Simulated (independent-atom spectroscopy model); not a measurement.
# X-ray reflectivity of In₂O₃ / Ru / SrTiO₃

Model calculation of the specular X-ray reflectivity by Parratt recursion with Névot-Croce roughness and Henke factors; no beam divergence or background; θ is the grazing angle of incidence, not 2θ. Photon energy 8047.8 eV; layers from the top.

```tsv
layer	density (g/cm³)	thickness (nm)	roughness of its top (nm)
In₂O₃	6.17	6.62	0.15
Ru	11	28.4	0.47
SrTiO₃	5.12	substrate	0.68
```

```csv
θ (°),log₁₀ R
0.08,-0.02
0.11,-0.02
0.14,-0.03
0.17,-0.04
0.2,-0.05
0.23,-0.06
0.26,-0.07
0.29,-0.09
0.32,-0.11
0.35,-0.14
0.38,-0.19
0.41,-0.30
0.44,-0.59
0.47,-1.76
0.5,-1.80
0.53,-1.73
0.56,-2.41
0.59,-1.61
0.62,-1.57
0.65,-2.05
0.68,-1.82
0.71,-1.65
0.74,-1.95
0.77,-2.32
0.8,-2.04
0.83,-2.06
0.86,-2.51
0.89,-2.93
0.92,-2.59
0.95,-2.71
0.98,-3.55
1.01,-3.87
1.04,-3.32
1.07,-3.86
1.1,-4.14
1.13,-3.24
1.16,-3.19
1.19,-3.60
1.22,-3.43
1.25,-3.05
1.28,-3.04
1.31,-3.31
1.34,-3.40
1.37,-3.17
1.4,-3.15
1.43,-3.40
1.46,-3.67
1.49,-3.54
1.52,-3.50
1.55,-3.77
```

The reflectivity stays below one half from 0.44° on. Away from its ends the grid shows 10 minima deeper than 0.02 in log₁₀ R, and log₁₀ R is -3.8 at 1.55°.
